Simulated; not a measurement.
Formation energies at 0 K from DFT-PBE with PAW potentials, against the elements in the same set-up, with no fitted corrections:

```csv
phase,ΔH_f (eV/atom)
"TiSi2, Cmcm (Ti on 4c, Si on 4c, Si on 4c)",-0.563
"Ti5Si3, P6_3/mcm (Ti on 4d, Ti on 6g, Si on 6g)",-0.771
```

Question: Is TiSi, Pnma (Ti on 4c, Si on 4c) stable against these phases and the elements? Estimate its formation energy too.

Answer: Its ΔH_f is -0.770 eV/atom. The lowest competing mixture is 0.57 Ti5Si3 + 0.43 TiSi2 (fractions of atoms) at -0.682 eV/atom, so it lies 88 meV/atom below it and is stable within this set. The full set behind this holds at least three quarters of the ordered compounds of these elements in the selection from the Crystallography Open Database that was checked; others could change the result.

Standing as an ambient phase not checked: TiSi, Pnma (Ti on 4c, Si on 4c); Ti5Si3, P6_3/mcm (Ti on 4d, Ti on 6g, Si on 6g). All cells were relaxed under the symmetry of their starts (and spin orders); stability against distortions was not tested throughout. Rows with no word on spin ran without spin polarisation.

Potentials: the earlier of the program's two PAW sets.

Formation energies count from the lowest solids of the elements computed at the same level, not from gases.
